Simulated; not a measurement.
Li2NiO2:
Space group P-3m1 (No. 164); a = 3.0885 Å, b = 3.0885 Å, c = 5.0006 Å, α = 90.00°, β = 90.00°, γ = 120.00°

```csv
atom,site,symmetry,x,y,z
Li,2d,3m.,0.6667,0.3333,0.1436
Ni,1b,-3m.,0.0000,0.0000,0.5000
O,2d,3m.,0.3333,0.6667,0.2661
```
The run is spin-polarised, in the one order tried: ferromagnetic.

Relaxed at zero pressure with r²SCAN in a plane-wave PAW code.

Q: The volume is raised by 3 % and shape and atoms relax at that volume. What pressure results, and how do the axes share the change?

A: -3.5 GPa; a 0.7 %, b 0.7 %, c 1.5 %; the energy rises by 3 meV/atom.

Q: The gap sampled on the k-mesh is 2.76 eV before. And after?

A: 2.74 eV, so nearly unchanged. The choice of k-points alone moves the gap of the starting cell between 2.74 and 2.77 eV, so this small difference shows no clear trend.

Q: Give the new structure.

A: 
Space group P-3m1 (No. 164); a = 3.112 Å, b = 3.112 Å, c = 5.074 Å, α = 90.00°, β = 90.00°, γ = 120.00°

```
atom  site  symmetry       x       y       z
----  ----  --------  ------  ------  ------
Li      2d       3m.  0.6667  0.3333  0.1456
Ni      1b      -3m.  0.0000  0.0000  0.5000
O       2d       3m.  0.3333  0.6667  0.2678
```

The phase is kept; no other phase was compared at this pressure.

The first step of the workflow began from a Materials Project structure, measured or hypothetical; the Crystallography Open Database copy checked does not list it. COD files the formula under space group No. 71, so this cell is another polymorph or a model. Its standing as an ambient phase is unchecked. The r²SCAN relaxation kept the symmetry of its start; its stability against distortions is not shown here. The final state is ferromagnetic, the only order run, not a proven ground state. The cell computed holds one magnetic atom, so no antiferromagnetic order was within reach. Other orbital occupations within this spin state were not tried. No Hubbard U is applied.

Potentials: the later of the program's two PAW sets.
